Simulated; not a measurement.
## Cs2Zn2H4Se3O11: do the settings matter for the field gradients?

This input was run with an electronic-structure code:

```yaml
crystal:
  lattice:
    - [7.5093, 0.0, 0.0]
    - [0.2870694326, 9.7875910407, 0.0]
    - [2.9232448732, 2.130456966, 9.2292684633]
  atoms:
    - { symbol: Cs, position: [0.8746748755, 0.2505158539, 0.4575941326] }
    - { symbol: Cs, position: [0.1253251245, 0.7494841461, 0.5424058674] }
    - { symbol: Cs, position: [0.1204301209, 0.7128816707, 0.0154850855] }
    - { symbol: Cs, position: [0.8795698791, 0.2871183293, 0.9845149145] }
    - { symbol: Zn, position: [0.5183696112, 0.8236701497, 0.1284928238] }
    - { symbol: Zn, position: [0.4816303888, 0.1763298503, 0.8715071762] }
    - { symbol: Zn, position: [0.4817694592, 0.1654066736, 0.3524221694] }
    - { symbol: Zn, position: [0.5182305408, 0.8345933264, 0.6475778306] }
    - { symbol: H, position: [0.955596139, 0.4475987894, 0.6520772766] }
    - { symbol: H, position: [0.044403861, 0.5524012106, 0.3479227234] }
    - { symbol: H, position: [0.1480179552, 0.4199934652, 0.5466177078] }
    - { symbol: H, position: [0.8519820448, 0.5800065348, 0.4533822922] }
    - { symbol: H, position: [0.7774431225, 0.5950833896, 0.8134547437] }
    - { symbol: H, position: [0.2225568775, 0.4049166104, 0.1865452563] }
    - { symbol: H, position: [0.699002936, 0.6088746788, 0.974673594] }
    - { symbol: H, position: [0.300997064, 0.3911253212, 0.025326406] }
    - { symbol: Se, position: [0.4777980162, 0.5019900573, 0.3075554084] }
    - { symbol: Se, position: [0.5222019838, 0.4980099427, 0.6924445916] }
    - { symbol: Se, position: [0.7655572534, 0.9018134693, 0.3166282204] }
    - { symbol: Se, position: [0.2344427466, 0.0981865307, 0.6833717796] }
    - { symbol: Se, position: [0.2343624631, 0.0571271181, 0.1922207374] }
    - { symbol: Se, position: [0.7656375369, 0.9428728819, 0.8077792626] }
    - { symbol: O, position: [0.7261412223, 0.0789585899, 0.2972351233] }
    - { symbol: O, position: [0.2738587777, 0.9210414101, 0.7027648767] }
    - { symbol: O, position: [0.5485753523, 0.8788138596, 0.9151337177] }
    - { symbol: O, position: [0.4514246477, 0.1211861404, 0.0848662823] }
    - { symbol: O, position: [0.4398998029, 0.1748764966, 0.5624145589] }
    - { symbol: O, position: [0.5601001971, 0.8251235034, 0.4375854411] }
    - { symbol: O, position: [0.7538941766, 0.8700635297, 0.1555507821] }
    - { symbol: O, position: [0.2461058234, 0.1299364703, 0.8444492179] }
    - { symbol: O, position: [0.2634779858, 0.877870592, 0.2152607127] }
    - { symbol: O, position: [0.7365220142, 0.122129408, 0.7847392873] }
    - { symbol: O, position: [0.2417269405, 0.0878144918, 0.3559404756] }
    - { symbol: O, position: [0.7582730595, 0.9121855082, 0.6440595244] }
    - { symbol: O, position: [0.5088110692, 0.6173869481, 0.1415016244] }
    - { symbol: O, position: [0.4911889308, 0.3826130519, 0.8584983756] }
    - { symbol: O, position: [0.5873527259, 0.3580018159, 0.2533817919] }
    - { symbol: O, position: [0.4126472741, 0.6419981841, 0.7466182081] }
    - { symbol: O, position: [0.2456770227, 0.4528973157, 0.3551224716] }
    - { symbol: O, position: [0.7543229773, 0.5471026843, 0.6448775284] }
    - { symbol: O, position: [0.0793503107, 0.4093306055, 0.6507657968] }
    - { symbol: O, position: [0.9206496893, 0.5906693945, 0.3492342032] }
    - { symbol: O, position: [0.8157944037, 0.6146327106, 0.8944782981] }
    - { symbol: O, position: [0.1842055963, 0.3853672894, 0.1055217019] }
kpoints:
  mp_grid: { grid: [3, 2, 2] }
scf:
  occupations: { method: fermi_dirac, width: 0.02 }
  algorithm: density_mixing
hamiltonian:
  xc: r2scan
  pseudopotentials: { kind: paw }
output:
  forces: true
  stress: true
  populations: true
  efg:
    quadrupole_moments_barn: { Cs: -0.00343, Zn: 0.122, H: 0.00285783, O: -0.02558 }
    contact_densities: true
```

It converged. Of its output the block on the nuclei alone is shown, without the SCF iterations, energies, forces and stress (one atom of each set, the first 14 sets):

```
--- PAW observables at the nuclei: V_zz in 10²¹ V/m², potentials from the cell's mean, atoms counted from 1 ---
  atom   1  Cs V_zz =    +4.536861   η = 0.8127   by run symmetry: allowed   C_q = -0.3763 MHz
            electrostatic potential = -9372.782592 V   contact ρ = 1899489.936593 e/Å³
  atom   3  Cs V_zz =    -4.538691   η = 0.2772   by run symmetry: allowed   C_q = +0.3764 MHz
            electrostatic potential = -9373.021671 V   contact ρ = 1899488.438937 e/Å³
  atom   5  Zn V_zz =    -3.395322   η = 0.7517   by run symmetry: allowed   C_q = -10.0160 MHz
            electrostatic potential = -3941.618767 V   contact ρ = 166432.455714 e/Å³
  atom   7  Zn V_zz =    -3.392991   η = 0.6847   by run symmetry: allowed   C_q = -10.0091 MHz
            electrostatic potential = -3941.566058 V   contact ρ = 166431.599818 e/Å³
  atom   9  H  V_zz =    +3.194191   η = 0.1286   by run symmetry: allowed   C_q = +0.2207 MHz
            electrostatic potential = -38.193955 V   contact ρ = 2.833702 e/Å³
  atom  11  H  V_zz =    +3.081142   η = 0.1250   by run symmetry: allowed   C_q = +0.2129 MHz
            electrostatic potential = -38.216167 V   contact ρ = 2.803380 e/Å³
  atom  13  H  V_zz =    +3.347175   η = 0.1299   by run symmetry: allowed   C_q = +0.2313 MHz
            electrostatic potential = -38.282790 V   contact ρ = 2.837682 e/Å³
  atom  15  H  V_zz =    +3.303377   η = 0.1171   by run symmetry: allowed   C_q = +0.2283 MHz
            electrostatic potential = -38.299099 V   contact ρ = 2.807554 e/Å³
  atom  17  Se V_zz =   -33.787238   η = 0.0309   by run symmetry: allowed
            electrostatic potential = -4704.542817 V   contact ρ = 262673.380076 e/Å³
  atom  19  Se V_zz =   -35.332202   η = 0.0392   by run symmetry: allowed
            electrostatic potential = -4704.476952 V   contact ρ = 262675.366678 e/Å³
  atom  21  Se V_zz =   -34.851787   η = 0.0219   by run symmetry: allowed
            electrostatic potential = -4704.322813 V   contact ρ = 262675.247129 e/Å³
  atom  23  O  V_zz =   +13.811156   η = 0.3282   by run symmetry: allowed   C_q = -8.5425 MHz
            electrostatic potential = -620.155373 V   contact ρ = 2153.939383 e/Å³
  atom  25  O  V_zz =   +14.012413   η = 0.4270   by run symmetry: allowed   C_q = -8.6670 MHz
            electrostatic potential = -619.960642 V   contact ρ = 2154.556886 e/Å³
  atom  27  O  V_zz =   +13.883396   η = 0.4158   by run symmetry: allowed   C_q = -8.5872 MHz
            electrostatic potential = -620.059250 V   contact ρ = 2154.495252 e/Å³
```

Q: Can these gradients be trusted, and how do they compare with a run on standard settings?

A: As results of these settings, within the limits told below. Against the standard input the change is `scf.algorithm`: not typed → density_mixing; `hamiltonian.xc`: pbe → r2scan. A site carries the number of its first atom; V_zz in 10²¹ V/m².

```json
{"site": "Cs1", "V_zz standard": "4.33", "η standard": "0.83", "V_zz here": "4.54", "η here": "0.81"}
{"site": "Cs3", "V_zz standard": "-4.23", "η standard": "0.32", "V_zz here": "-4.54", "η here": "0.28"}
{"site": "Zn5", "V_zz standard": "-3.33", "η standard": "0.75", "V_zz here": "-3.40", "η here": "0.75"}
{"site": "Zn7", "V_zz standard": "-3.30", "η standard": "0.70", "V_zz here": "-3.39", "η here": "0.68"}
{"site": "H11", "V_zz standard": "3.18", "η standard": "0.12", "V_zz here": "3.08", "η here": "0.12"}
{"site": "H13", "V_zz standard": "3.44", "η standard": "0.12", "V_zz here": "3.35", "η here": "0.13"}
{"site": "Se17", "V_zz standard": "-31.9", "η standard": "0.04", "V_zz here": "-33.8", "η here": "0.03"}
{"site": "Se19", "V_zz standard": "-33.4", "η standard": "0.04", "V_zz here": "-35.3", "η here": "0.04"}
{"site": "Se21", "V_zz standard": "-32.9", "η standard": "0.02", "V_zz here": "-34.9", "η here": "0.02"}
{"site": "O31", "V_zz standard": "12.93", "η standard": "0.39", "V_zz here": "13.74", "η here": "0.35"}
{"site": "O33", "V_zz standard": "13.26", "η standard": "0.48", "V_zz here": "14.01", "η here": "0.44"}
{"site": "O43", "V_zz standard": "-13.35", "η standard": "0.84", "V_zz here": "-13.82", "η here": "0.83"}
```

The largest change of V_zz is on Se19, from -33.4 to -35.3. In per cent, |V_zz| changes by +5 to +7 on Cs, +2 to +3 on Zn, -3 on H, +6 on Se, +4 to +6 on O (all sites that start above 0.5). The table leaves out 10 of the 22 sites, with |V_zz| up to 14.39; their tensors move by 0.79 at most along any direction. The statements above cover all sites. The cutoff that the program takes moves with it, from 420 to 500 eV. At these positions, which the reference run relaxed to, the changed run has forces up to 0.7 eV/Å, so its atoms aren't at their own equilibrium.

On the reference run: Without spin–orbit coupling (the program notes it for Cs) the gradients can shift by some per cent, and by up to a factor of two, as the program warns. The lattice is static: at room temperature water may turn and average the couplings of its hydrogen.

Time and hardware: of two timed runs behind this (inputs of 44 atoms), the shorter took 86 s of wall time and the longer 6.6 min, on 4 threads of Arm Neoverse V1. Launch command: `dft run input.yaml --threads 4 --pin off --max-ram 8192MiB --backend cpu --events-out ev --progress --plain --runs-dir out`. The hosts were shared with other jobs. The program was a development build.
